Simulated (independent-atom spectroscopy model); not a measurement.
## X-ray reflectivity of Al₂O₃ / Si

Simulated: specular X-ray reflectivity by Parratt recursion with Névot-Croce roughness and Henke factors; no beam divergence or background; θ is the grazing angle of incidence, not 2θ. Photon energy 10000 eV; layers from the top.

```
layer  density (g/cm³)  thickness (nm)  roughness of its top (nm)
Al₂O₃             3.52            22.3                       0.77
   Si             2.33       substrate                       0.19
```

(θ (°), log₁₀ R): (0.090, 0.00), (0.130, 0.00), (0.170, -0.01), (0.210, -0.10), (0.250, -0.91), (0.290, -1.45), (0.330, -1.48), (0.370, -2.28), (0.410, -2.36), (0.450, -2.20), (0.490, -2.64), (0.530, -3.33), (0.570, -2.87), (0.610, -2.91), (0.650, -3.54), (0.690, -3.83), (0.730, -3.37), (0.770, -3.52), (0.810, -4.36), (0.850, -4.24), (0.890, -3.84), (0.930, -4.07), (0.970, -5.24), (1.010, -4.62), (1.050, -4.27), (1.090, -4.56), (1.130, -6.34), (1.170, -4.96), (1.210, -4.67), (1.250, -5.01), (1.290, -6.45), (1.330, -5.26), (1.370, -5.04), (1.410, -5.39), (1.450, -6.17), (1.490, -5.53), (1.530, -5.37), (1.570, -5.69), (1.610, -6.12), (1.650, -5.76), (1.690, -5.67), (1.730, -5.93), (1.770, -6.16), (1.810, -5.97), (1.850, -5.93), (1.890, -6.12), (1.930, -6.26), (1.970, -6.16), (2.010, -6.16), (2.050, -6.29), (2.090, -6.38), (2.130, -6.34), (2.170, -6.36), (2.210, -6.45), (2.250, -6.51), (2.290, -6.51), (2.330, -6.54), (2.370, -6.61), (2.410, -6.65), (2.450, -6.67)

The reflectivity stays below one half from 0.25° on. Away from its ends the grid shows 12 minima deeper than 0.02 in log₁₀ R, and log₁₀ R is -6.7 at 2.45°. Above the critical angle this step would barely resolve the fastest fringes.
